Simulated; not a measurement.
BAs:
```cif
data_As3B3
_chemical_formula_sum 'B3 As3'
_space_group_name_H-M_alt 'P6422'
_space_group_IT_number 181
_space_group_name_Hall 'P 64 2 (0 0 2)'
_cell_length_a 3.42902
_cell_length_b 3.42902
_cell_length_c 7.40253
_cell_angle_alpha 90.000
_cell_angle_beta 90.000
_cell_angle_gamma 120.000
loop_
_atom_site_label
_atom_site_type_symbol
_atom_site_symmetry_multiplicity
_atom_site_Wyckoff_symbol
_atom_site_fract_x
_atom_site_fract_y
_atom_site_fract_z
_atom_site_occupancy
B1 B 3 c 0.50000 0.00000 0.00000 1
As1 As 3 d 0.50000 0.00000 0.50000 1
```

Relaxed with PBEsol. Plane-wave PAW PBEsol gives a gap of 0.31 eV.

Q: What gap does HSE06 give on the same cell (PAW)?

A: 0.90 eV, 0.60 eV more. The hybrid was solved on a coarser mesh and at special points; its gap is the smallest among all of these.

```json
[
 {"k": "Γ", "v1 PBEsol": "0.00", "c1 PBEsol": "2.13", "v1 HSE06": "[?]", "c1 HSE06": "[?]"},
 {"k": "A", "v1 PBEsol": "-0.74", "c1 PBEsol": "1.91", "v1 HSE06": "[?]", "c1 HSE06": "[?]"},
 {"k": "K", "v1 PBEsol": "-2.59", "c1 PBEsol": "0.67", "v1 HSE06": "-2.82", "c1 HSE06": "1.35"},
 {"k": "H", "v1 PBEsol": "-2.78", "c1 PBEsol": "2.71", "v1 HSE06": "[?]", "c1 HSE06": "[?]"},
 {"k": "M", "v1 PBEsol": "-2.54", "c1 PBEsol": "0.31", "v1 HSE06": "-2.79", "c1 HSE06": "0.90"},
 {"k": "L", "v1 PBEsol": "-3.01", "c1 PBEsol": "1.74", "v1 HSE06": "[?]", "c1 HSE06": "[?]"}
]
```

Q: Top valence (v1) and lowest conduction level (c1) in eV from each method's valence maximum (which need not be a listed point): supply the withheld HSE06 values.

A: 
- H, v1 HSE06: -2.98
- H, c1 HSE06: 3.49
- A, v1 HSE06: -0.80
- A, c1 HSE06: 2.71
- L, v1 HSE06: -3.25
- L, c1 HSE06: 2.45
- Γ, v1 HSE06: 0.00
- Γ, c1 HSE06: 2.90

Cost on shared cores: the PBEsol run (SCF on a 9×9×4 mesh, then bands and DOS) about 30 core-seconds (a rough figure), the HSE06 run (SCF on 6×6×3, then a few points) very roughly 2.5 core-minutes; the tasks are unlike.

Space group P6_422. The start of the workflow was typed in or built on a structure type; neither database checked (COD, Materials Project) lists it. It is not the phase usual at ambient conditions (space group No. 216). The PBEsol relaxation kept the symmetry of its start; of distortions, only those at the zone centre were tested. Its formation energy is positive at this level, so the cell may be metastable or incomplete. Spin–orbit coupling is left out wherever it is not named.

Potentials: the earlier of the program's two PAW sets. The files were generated under PBE; for other functionals the program regenerates the frozen cores, and for LDA and PBEsol the local potential too.
